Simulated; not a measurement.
Is this K₂Li₂C stable against decomposition?

Theory: DFT PBE, scalar-relativistic, plane waves, PAW. All cells share a 420 eV cutoff and Γ-centred k meshes spaced at most about 0.3 Å⁻¹ (about 0.25 or finer for metals, 2π included). No spin polarisation.

Formation energies are uncorrected and refer to the elements' standard structures at the same level.

Temperature and zero-point effects are left out. The reference form of C is held partly by dispersion forces, which this level lacks.

The competitors are the elements and 6 reference phases of this chemical system (from databases or known types: K3Li, KC, KC8, LiC, LiC12, LiC6), relaxed at the same level; some compounds that the Crystallography Open Database lists (KC10) aren't among them, so the margin is a lower bound.

The candidate was reached from: LaAl2Ge2 type (P-3m1).

```
CELL_PARAMETERS angstrom
3.93225 0.00000 0.00000
-1.96612 3.40543 0.00000
0.00000 0.00000 9.76723
ATOMIC_POSITIONS crystal
K 0.33333 0.66667 0.72298
K 0.66667 0.33333 0.27702
Li 0.33333 0.66667 0.02976
Li 0.66667 0.33333 0.97024
C 0.00000 0.00000 0.00000
```

**Question.** Is it stable, and against what?

**Answer.** Not stable. Its formation energy is 0.589 eV/atom. The lowest competing mixture at this composition is this:

| phase | space group | source | share of atoms | ΔE_f (eV/atom) |
| --- | --- | --- | --- | --- |
| K | - | element | 0.3750 | -0.0013 |
| Li | - | element | 0.4000 | -0.0036 |
| KC8 | Fddd (No. 70) | Materials Project | 0.2250 | -0.032 |

The lowest database cells of K (-0.0013) and Li (-0.0036) lie slightly below the reference, hence the non-zero entries.

The mixture lies at -0.009 eV/atom, and the candidate lies at least 0.60 eV/atom above it. The candidate matches no cell in the subsets of the Crystallography Open Database and the Materials Project at hand. A phase this far over the hull is unlikely to be made.
